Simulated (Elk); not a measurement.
# Magneto-optics of FeIr (R-3m)

```
Fe Ir
1.0
     1.35843    0.78429    4.24978
    -1.35843    0.78429    4.24978
     0.00000   -1.56858    4.24978
Fe Ir
1 1
Direct
  0.00000 0.00000 0.00000
  0.50000 0.50000 0.50000
```

The geometry is a structure from the Materials Project, held fixed and not relaxed.

Functional, mesh and filling: LDA, 12×12×12 k mesh, Fermi–Dirac smearing of 0.05 eV. Elk is version 11.2.3 with local patches, all-electron APW+lo. Site moments are integrated in spheres about the atoms. Seed fields start moments on Fe1↑.

Spin–orbit coupling is on, with moments along z. The ground state is converged again, to looser thresholds, on a 19×19×19 mesh, where the moments are read and the optical conductivity of independent particles is summed with a Lorentzian width of 0.2 eV and a Drude term of the same width. θ + iε = −σxy/(σxx √(1 + 4πiσxx/ω)) for light along z, polarised along x, and the spin magnetisation along +z, which has the majority spins' angular momentum along −z.

| ħω (eV) | rotation θ (°) | ellipticity ε (°) | Re σxx (10¹⁵ s⁻¹) | ω Im σxy (10³⁰ s⁻²) |
| --- | --- | --- | --- | --- |
| 0.30 | +0.018 | +0.064 | 14.62 | -0.028 |
| 0.50 | -0.008 | +0.146 | 11.07 | +0.100 |
| 0.70 | -0.079 | +0.197 | 9.28 | +0.301 |
| 0.90 | -0.136 | +0.179 | 8.14 | +0.403 |
| 1.10 | -0.128 | +0.211 | 7.48 | +0.353 |
| 1.30 | -0.204 | +0.277 | 7.14 | +0.503 |
| 1.50 | -0.339 | +0.296 | 6.94 | +0.742 |
| 1.70 | -0.468 | +0.192 | 7.11 | +1.045 |
| 1.90 | -0.485 | +0.030 | 7.20 | +1.194 |
| 2.10 | -0.377 | -0.041 | 7.00 | +0.956 |
| 2.29 | -0.341 | 0.000 | 6.81 | +0.883 |
| 2.49 | -0.379 | +0.006 | 6.60 | +0.997 |
| 2.69 | -0.374 | -0.045 | 6.32 | +0.974 |
| 2.89 | -0.338 | -0.008 | 5.80 | +0.842 |
| 3.09 | -0.438 | +0.033 | 5.41 | +1.036 |
| 3.29 | -0.538 | -0.038 | 5.22 | +1.197 |
| 3.49 | -0.616 | -0.204 | 5.19 | +1.328 |
| 3.69 | -0.537 | -0.384 | 5.18 | +1.129 |
| 3.89 | -0.389 | -0.492 | 5.14 | +0.763 |
| 4.09 | -0.224 | -0.503 | 4.94 | +0.313 |
| 4.29 | -0.084 | -0.467 | 4.70 | -0.025 |
| 4.49 | +0.030 | -0.338 | 4.51 | -0.229 |
| 4.69 | +0.003 | -0.234 | 4.34 | -0.123 |
| 4.89 | +0.006 | -0.191 | 4.16 | -0.114 |
| 5.09 | -0.002 | -0.132 | 3.90 | -0.073 |
| 5.29 | -0.016 | -0.087 | 3.60 | -0.022 |
| 5.49 | -0.048 | -0.043 | 3.36 | +0.056 |
| 5.69 | -0.060 | +0.016 | 3.24 | +0.097 |
| 5.89 | -0.161 | +0.101 | 3.20 | +0.261 |
| 6.09 | -0.343 | +0.067 | 3.20 | +0.496 |
| 6.29 | -0.395 | -0.077 | 3.23 | +0.552 |
| 6.49 | -0.415 | -0.143 | 3.26 | +0.585 |
| 6.68 | -0.434 | -0.261 | 3.34 | +0.653 |
| 6.88 | -0.406 | -0.364 | 3.42 | +0.679 |

Question: What spin and orbital moments go with this spectrum?

Answer: Site moments (μB): Fe1 2.33, Ir2 0.11. Cell moment 2.48 μB. Orbital moments in the spheres (μB, signed like the spin moments): Fe1 +0.112, Ir2 -0.021.

Elk makes no search for lower states. An unnamed-code run of the same cell ends with similar spin moments, but no second code checked the orbital moments or the optical spectrum, which moves with the basis, the empty states and the mesh. Elk adds the coupling by second variation, which makes splittings of heavy p states low. These are results for the start and cell typed. The real compound can order otherwise, in a larger cell, or not at all, since semilocal functionals at zero temperature often overstate magnetism.

Timing: the Elk run behind this (2 atoms in its input) took 24 min of wall time on 2 threads of Arm Neoverse V1. Command: `OMP_NUM_THREADS=2 elk`. The host was shared, so the time is rough.
